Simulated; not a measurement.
Ag2H2IOF:
Space group P2₁ (No. 4); a = 4.680 Å, b = 7.835 Å, c = 6.107 Å, α = γ = 90.00°, β = 97.27°

| atom | site | symmetry | x | y | z |
|---|---|---|---|---|---|
| Ag | 2a | 1 | 0.0989 | 0.5384 | 0.2998 |
| Ag | 2a | 1 | 0.0071 | 0.9084 | 0.2860 |
| H | 2a | 1 | 0.7179 | 0.2688 | 0.0431 |
| H | 2a | 1 | 0.5801 | 0.4571 | 0.0051 |
| I | 2a | 1 | 0.3346 | 0.2053 | 0.4803 |
| O | 2a | 1 | 0.7639 | 0.3913 | 0.0262 |
| F | 2a | 1 | 0.6924 | 0.0680 | 0.0262 |

Relaxed at zero pressure with r²SCAN+D4 in a plane-wave PAW code.

Q: The volume is lowered by 3 % and shape and atoms relax at that volume. What pressure results, and how do the axes share the change?

A: 1.0 GPa; a -1.6 %, b 0.2 %, c -1.4 %; the energy rises by 1 meV/atom.

Q: The gap sampled on the k-mesh is 1.55 eV before. And after?

A: 1.49 eV.

Q: Give the new structure.

A: 
Space group P2₁ (No. 4); a = 4.607 Å, b = 7.847 Å, c = 6.019 Å, α = 90.00°, β = 97.97°, γ = 90.00°

```csv
atom,site,symmetry,x,y,z
Ag,2a,1,0.1050,0.5400,0.3007
Ag,2a,1,0.0104,0.9037,0.2884
H,2a,1,0.7174,0.2691,0.0480
H,2a,1,0.5791,0.4580,0.0046
I,2a,1,0.3387,0.2046,0.4763
O,2a,1,0.7651,0.3912,0.0291
F,2a,1,0.6907,0.0707,0.0327
```

The phase is kept; no other phase was compared at this pressure.

Space group P2_1. The workflow started from a Materials Project entry (that database holds measured and hypothetical structures alike); the Crystallography Open Database copy checked does not list it. Whether it is the stable phase at ambient conditions was not checked. Symmetry was held in the r²SCAN+D4 relaxation; whether a distortion lowers the energy is not shown. No spin polarisation was allowed. Spin–orbit coupling is left out wherever it is not named.

Potentials: the later of the program's two PAW sets.
